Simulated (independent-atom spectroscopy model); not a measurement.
Simulated characterisation of TlCu₂S₂

Density 6.883 g/cm³ (from a cell in the Crystallography Open Database); formula mass 396 g/mol; mass fractions Tl 51.7 %, Cu 32.1 %, S 16.2 %.

**Neutron scattering length density.** Computed from tabulated neutron scattering lengths and cross sections; absorption goes as the wavelength, and magnetic scattering is left out.

Wavelength 4 Å.

```
Scattering length density                                : 3.13 × 10⁻⁶ Å⁻²
Critical q                                               : 0.0126 Å⁻¹
Absorption coefficient                                   : 0.281 cm⁻¹
Incoherent coefficient                                   : 0.0139 cm⁻¹
N × coherent cross section (no crystal structure)        : 0.280 cm⁻¹
1/e length, absorption and incoherent                    : 33.9 mm
X-ray scattering length density at Cu Kα (rₑNΣf₁, Henke) : 48.4 × 10⁻⁶ Å⁻²
```

**Ion backscattering.** Calculated for a thin film: kinematic factor at the mean atomic weight, Rutherford cross section in the laboratory frame with L'Ecuyer screening, area = atoms × cross section. Energy loss, isotope splitting and nuclear resonances are left out, resolution is ideal, and atoms about as light as the ion give no peak.

Conditions: 3 MeV ⁷Li ions, scattering angle 170°.

```
energy (keV)  assignment  relative intensity  kinematic factor  cross section (b/sr)
        1241           S                 7.2            0.4135                 0.305
        1932          Cu                25.4            0.6440                  1.07
        2618          Tl               100.0            0.8726                  8.46
```
